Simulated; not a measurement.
One crystal and one scan (scan of one atom of the cell) at two levels, PBEsol (plane waves to 420 eV, PAW, scalar-relativistic) and PBE (plane waves to 420 eV, PAW, scalar-relativistic), each from its own relaxed cell and on its own mesh. The cell shown is that of PBEsol.

Starting cell, Mg2Ge (anti-fluorite):

```
CELL_PARAMETERS angstrom
      0.00000     3.18187     3.18187
      3.18187     0.00000     3.18187
      3.18187     3.18187     0.00000
ATOMIC_POSITIONS crystal
  Ge 0.00000 0.00000 0.00000
  Mg 0.25000 0.25000 0.25000
  Mg 0.75000 0.75000 0.75000
```

Scan: atom 2 (Mg, nearest neighbour Ge at 2.756 Å; its periodic images, 4.5 Å or more away, move with it) is displaced along Cartesian [110], direction (0.707, 0.707, 0.000) in Cartesian axes, by s. The other atoms stay.

Energies are smeared free energies. Mg2Ge was relaxed with its symmetry unable to fall. As the smearing reaches across the gap at some points, energies and forces of such displacements shift with the k mesh and the smearing. Percentages come from the unrounded values.

Results of PBEsol:

```
Item                                                                                                                      Result
----------------------------------------------------------------  --------------------------------------------------------------
Lattice constant a (Å)                                                                                                     6.364
Band gap of the relaxed cell, no spin-orbit coupling (eV)                                                                   0.08
Force constant k = d²E/ds² at s = 0 (finite differences) (eV/Å²)                                                            4.13
Shape of the curve                                                a single well with its minimum at or next to zero displacement
```

Estimate the PBE values.


| quantity | PBE | PBEsol − PBE |
|---|---|---|
| Lattice constant a (Å) | 6.421 | -0.057 (-0.9 %) |
| Band gap of the relaxed cell, no spin-orbit coupling (eV) | 0.17 | -0.09 |
| Force constant k = d²E/ds² at s = 0 (finite differences) (eV/Å²) | 3.90 | +0.23 (+6.1 %) |

PBEsol gives the higher value for: force constant k = d²E/ds² at s = 0. PBEsol gives the lower value for: lattice constant a; band gap of the relaxed cell, no spin-orbit coupling. Both give the same shape of the curve: a single well with its minimum at or next to zero displacement.

(A displaced cell: forces are minus the slopes of the energy, force constants its curvatures, and phonons follow from these.)
